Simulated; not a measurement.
With the unnamed program at the LDA level (PAW), MoS2 in the trigonal phase (R3m; Mo on 3a, S on 3a, S on 3a) relaxes to a = 3.126 Å, c = 17.973 Å. Mo has 6 nearest neighbours from 2.38 Å (trigonal prismatic); S on 3a has 3 nearest neighbours from 2.38 Å (trigonal pyramidal); S on 3a has 3 nearest neighbours from 2.38 Å (trigonal pyramidal). Against the elements it lies at -1.01 eV/atom, with no fitted shifts.

It is gapped at this level: 0.70 eV (indirect). The electron mass is 0.46, 0.58, 0.73 mₑ (principal values). The hole mass is 0.62, 0.62, 0.93 mₑ (principal values).

The relaxed-ion elastic constants in GPa are C11 = 245, C12 = 61.6, C13 = 16.3, C14 = 5.0, C33 = 46.2, C44 = 22.0. The elastic constants imply a Debye temperature near 375 K. Perturbation theory gives ε∞ = 15.7 (xx = yy), 7.75 (zz). Letting the ions move raises it to ε0 = 15.9 (xx = yy), 7.84 (zz). Born charges are Mo -1.05, S +0.49 to +0.56 e. Without the LO–TO term the highest mode at Γ lies at 470 cm^-1.

The LDA relaxation kept the symmetry of its start. The run is not spin-polarised. A crystal of weakly bound layers computed without a dispersion correction: the cell and the soft elastic constants depend strongly on that. The references are the lowest solids computed at this level, not always the standard phases. Scalar-relativistic: spin–orbit coupling is off unless named, which matters more the heavier the elements.

Potentials: the earlier of the program's two PAW sets. The files were generated under PBE; for other functionals the program regenerates the frozen cores, and for LDA and PBEsol the local potential too.
